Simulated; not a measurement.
PbSe (space group Cmcm)

Space group Cmcm (No. 63); a = 4.276 Å, b = 11.993 Å, c = 4.432 Å, α = β = γ = 90.00°

```tsv
atom	site	symmetry	x	y	z
Pb	4c	m2m	0.0000	0.6284	0.2500
Se	4c	m2m	0.0000	0.1374	0.7500
```
(The calculation used a cell of 4 atoms; values per cell refer to that cell.)

The volume is varied about the relaxed value V₀ at fixed cell shape. The atoms relax within the cell's symmetry.

These are r2SCAN+rVV10 (plane waves to 500 eV, PAW, scalar-relativistic) values and carry that method's errors. k mesh 8×8×8 (Γ-centred), Fermi-Dirac smearing 0.05 eV. Energies are smeared free energies. With the shape held, the modulus is that of even scaling; a crystal free to change shape is softer. PbSe was relaxed with its symmetry unable to fall. Spin-orbit coupling is left out, though Pb is heavy. This structure of PbSe comes from the Materials Project and wasn't matched to a measured cell, so whether it has been observed is unchecked; the measured ambient cells at hand have space group No. 225. The zero of ΔE is the relaxed starting cell.

```json
[
 {"V (Å³/atom)": "25.569", "ΔE (meV/atom)": "45.8"},
 {"V (Å³/atom)": "26.279", "ΔE (meV/atom)": "24.3"},
 {"V (Å³/atom)": "26.989", "ΔE (meV/atom)": "10.2"},
 {"V (Å³/atom)": "27.699", "ΔE (meV/atom)": "2.4"},
 {"V (Å³/atom)": "28.410", "ΔE (meV/atom)": "0.0"},
 {"V (Å³/atom)": "29.120", "ΔE (meV/atom)": "2.1"},
 {"V (Å³/atom)": "29.830", "ΔE (meV/atom)": "8.2"},
 {"V (Å³/atom)": "30.540", "ΔE (meV/atom)": "17.4"},
 {"V (Å³/atom)": "31.251", "ΔE (meV/atom)": "29.4"}
]
```

**Question.** What is the fitted pressure derivative B₀′?

**Answer.** 5.6.

**Question.** What bulk modulus at fixed cell shape B₀ follows from a third-order Birch-Murnaghan fit?

**Answer.** 40.9 GPa. Check by three points about V = 28.410 Å³/atom, step 0.710: d²E/dV² ≈ (2.4 − 2·0.0 + 2.1) meV / 0.710² = 0.00892 eV/Å⁶, and V·d²E/dV² × 160.2 = 40.6 GPa.

(Under strain, the slope of the energy per volume gives the stress and its curvature an elastic modulus.)
